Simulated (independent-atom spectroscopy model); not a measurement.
## Ion backscattering of SrZn₅

Material: SrZn₅, density 6.112 g/cm³ (from a DFT-relaxed cell). Simulated ion backscattering from a thin film (Rutherford cross sections with L'Ecuyer screening, mean atomic weights, no energy loss or resonances); ideal resolution, and atoms about as light as the ion give no peak.

Input settings:

```yaml
task: "rbs"
elements: ["Sr", "Zn"]
counts: [1, 5]
density: 6.112   # g/cm^3
ion: "Li"
ion_energy: 2.0   # MeV
scattering_angle: 150   # deg
```

Conditions: 2 MeV ⁷Li ions, scattering angle 150°.

```tsv
energy (keV)	assignment	relative intensity	kinematic factor	cross section (b/sr)
1338	Zn	100.0	0.6689	2.93
1482	Sr	32.3	0.7412	4.73
```

Task: How do the shares of the listed intensity compare with the atomic fractions?

Result: Zn: 75.6 % of the intensity, 83.3 % of the atoms; Sr: 24.4 % of the intensity, 16.7 % of the atoms. The Rutherford cross section grows roughly as Z².
